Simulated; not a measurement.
**Sn3Te and its competing phases**

Theory: DFT PBE, scalar-relativistic, plane waves, PAW. All cells share a 420 eV cutoff and Γ-centred k meshes spaced at most about 0.3 Å⁻¹ (about 0.25 or finer for metals, 2π included). No spin polarisation.

Energies over the elements count from the elements' standard structures at the same level, with no fitted energy shifts. The references include grey tin.

Temperature and zero-point effects are left out. These runs have no spin–orbit coupling, which can matter for Te. The reference form of Te is held partly by dispersion forces, which this level lacks.

The competitors are the elements and 3 reference phases of this chemical system (from databases or known types: Sn3Te, SnTe, SnTe3), relaxed at the same level; other known phases may be missing.

The candidate was reached from: SbPd3 type (Fm-3m).

```yaml
crystal:
  lattice:
    - [0.00000, 3.83054, 3.83054]
    - [3.83054, 0.00000, 3.83054]
    - [3.83054, 3.83054, 0.00000]
  atoms:
    - { symbol: Sn, position: [0.75000, 0.75000, 0.75000] }
    - { symbol: Sn, position: [0.25000, 0.25000, 0.25000] }
    - { symbol: Sn, position: [0.00000, 0.00000, 0.00000] }
    - { symbol: Te, position: [0.50000, 0.50000, 0.50000] }
```

Question: Into what would it decompose?

Answer: Its formation energy is 0.072 eV/atom. The lowest competing mixture at this composition is this:

```csv
phase,space group,source,share of atoms,ΔE_f (eV/atom)
Sn,-,element,0.5000,0.000
SnTe,Fm-3m (No. 225),Materials Project,0.5000,-0.288
```

The mixture lies at -0.144 eV/atom, and the candidate lies 0.22 eV/atom above it. The candidate matches no cell in the subsets of the Crystallography Open Database and the Materials Project at hand. A phase this far over the hull is unlikely to be made. It has the BiF3 (D0_3) type.
